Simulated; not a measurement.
Data:

ZnS:
```cif
data_S6Zn6
_chemical_formula_sum 'Zn6 S6'
_space_group_name_H-M_alt 'P 1'
_space_group_IT_number 1
_cell_length_a 18.81953
_cell_length_b 18.81953
_cell_length_c 18.81953
_cell_angle_alpha 11.616
_cell_angle_beta 11.616
_cell_angle_gamma 11.616
loop_
_space_group_symop_operation_xyz
  'x, y, z'
loop_
_atom_site_label
_atom_site_type_symbol
_atom_site_fract_x
_atom_site_fract_y
_atom_site_fract_z
_atom_site_occupancy
Zn1 Zn 0.55559 0.55559 0.55559 1
Zn2 Zn 0.16667 0.16667 0.16667 1
Zn3 Zn 0.38902 0.38902 0.38902 1
Zn4 Zn 0.27785 0.27785 0.27785 1
Zn5 Zn 0.00009 0.00009 0.00009 1
Zn6 Zn 0.77784 0.77784 0.77784 1
S1 S 0.59728 0.59728 0.59728 1
S2 S 0.04178 0.04178 0.04178 1
S3 S 0.43063 0.43063 0.43063 1
S4 S 0.20829 0.20829 0.20829 1
S5 S 0.31945 0.31945 0.31945 1
S6 S 0.81946 0.81946 0.81946 1
```

This is the r²SCAN-relaxed structure.

Problem. All from DFT-r²SCAN with PAW potentials, unless another level is named. Estimate the Bader charges.

Solution. Zn +0.96 to +0.97, S -0.97 to -0.96 e.

Space group R3m. The first step of the workflow began from a Materials Project structure, measured or hypothetical; the Crystallography Open Database files this formula in space group No. 160, but the cells were not matched. It is not the phase usual at ambient conditions (space group No. 186, 216). The r²SCAN relaxation kept the symmetry of its start; its stability against distortions is not shown here.

Potentials: the later of the program's two PAW sets.
